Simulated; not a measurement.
K$_{3}$Sb in space group Fm-3m (No. 225; K on 4b, K on 8c, Sb on 4a) at seven volumes, plane-wave PAW PBE, scaled uniformly. One row is withheld.

```tsv
V (Å³/atom)	P (GPa)	gap on the k-mesh (eV)
35.623	1.51	1.03
36.798	0.93	0.90
37.972	0.43	0.78
39.147	0.00	0.67
40.321	-0.36	0.57
41.495	-0.67	0.48
42.670	?	?
```

Q: Fit the shown pressures and predict the withheld one.

A: P = (3/2)B₀(x^(7/2) − x^(5/2))[1 + (3/4)(B′ − 4)(x − 1)] with x = (V₀/V)^(2/3). Least squares on the six rows gives V₀ = 39.157 Å³/atom, B₀ = 13.1 GPa, B′ = 4.22. At V = 42.670, x = 0.9443 and P = -0.94 GPa. The run itself gave -0.94 GPa.

Q: Do the same for the gap.

A: A parabola in y = ln(V/V₀) gives E_g = 0.67 + (-3.5)y + (4)y² eV; at y = 0.0859 that is 0.40 eV. The run gave 0.39 eV.

The first step of the workflow began from a Materials Project structure, measured or hypothetical; the Crystallography Open Database files this formula in space group No. 225, but the cells were not matched. Whether it is the stable phase at ambient conditions was not checked. The cell was relaxed with PBE under the symmetry of its start; whether a distortion lowers the energy is not shown. Scalar-relativistic: spin–orbit coupling is off unless named, which matters more the heavier the elements.

Potentials: the later of the program's two PAW sets.
